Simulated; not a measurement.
The relaxed structure here is a generated cell of TiAl3: the first start was made by placing the elements on the sites of a structure type, and the end was not matched to a known phase here, so it may be hypothetical. Known forms of TiAl3 include space group No. 139.

A relaxed structure of TiAl3. Space group P6₃22 (No. 182). The numbers are results of PBEsol (plane waves to 420 eV, PAW, scalar-relativistic), not measurements.

```cif
data_Al6Ti2
_chemical_formula_sum 'Al6 Ti2'
_space_group_name_H-M_alt 'P 1'
_space_group_IT_number 1
_cell_length_a 7.48282
_cell_length_b 7.48282
_cell_length_c 2.85959
_cell_angle_alpha 90.000
_cell_angle_beta 90.000
_cell_angle_gamma 120.000
loop_
_space_group_symop_operation_xyz
  'x, y, z'
loop_
_atom_site_label
_atom_site_type_symbol
_atom_site_fract_x
_atom_site_fract_y
_atom_site_fract_z
_atom_site_occupancy
Al1 Al 0.31595 0.00000 0.00000 1
Al2 Al 0.31595 0.31595 0.50000 1
Al3 Al 0.00000 0.31595 0.00000 1
Al4 Al 0.68405 0.00000 0.50000 1
Al5 Al 0.68405 0.68405 0.00000 1
Al6 Al 0.00000 0.68405 0.50000 1
Ti1 Ti 0.33333 0.66667 0.25000 1
Ti2 Ti 0.66667 0.33333 0.75000 1
```

| Property | Result |
|---|---|
| Volume per atom | 17.33 Å³ |
| Band gap | zero (metallic) |
| Density of states at the Fermi level | about 0.86 states/eV/atom (0.05 eV Fermi–Dirac broadening, 7×7×16 k-mesh) |
| Shortest distances | Al–Ti 2.66 Å; Al–Al 2.76 Å; Ti–Ti 2.86 Å |
| k-mesh | 7×7×16 |

No spin polarisation in the result. A magnetic state may lie lower.

The run could not lower the symmetry of its start; a shaken copy of this end point relaxes with PBEsol to P2₁/m (No. 11), 0.30 eV/atom lower.
